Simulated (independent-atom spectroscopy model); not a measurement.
**Ion backscattering of Sc₆Te₂Ru**

Material: Sc₆Te₂Ru, density 5.198 g/cm³ (from a DFT-relaxed cell). Calculated for a thin film: kinematic factor at the mean atomic weight, Rutherford cross section in the laboratory frame with L'Ecuyer screening, area = atoms × cross section. Energy loss, isotope splitting and nuclear resonances are left out, resolution is ideal, and atoms about as light as the ion give no peak.

Conditions: 0.3 MeV ¹H ions, scattering angle 150°.

| energy (keV) | assignment | relative intensity | kinematic factor | cross section (b/sr) |
| --- | --- | --- | --- | --- |
| 275.9 | Sc | 50.0 | 0.9198 | 7.22 |
| 289.0 | Ru | 36.0 | 0.9635 | 31.2 |
| 291.3 | Te | 100.0 | 0.9710 | 43.3 |

**Question.** How do the shares of the listed intensity compare with the atomic fractions?

**Answer.** Te: 53.8 % of the intensity, 22.2 % of the atoms; Sc: 26.9 % of the intensity, 66.7 % of the atoms; Ru: 19.4 % of the intensity, 11.1 % of the atoms. The Rutherford cross section grows roughly as Z².
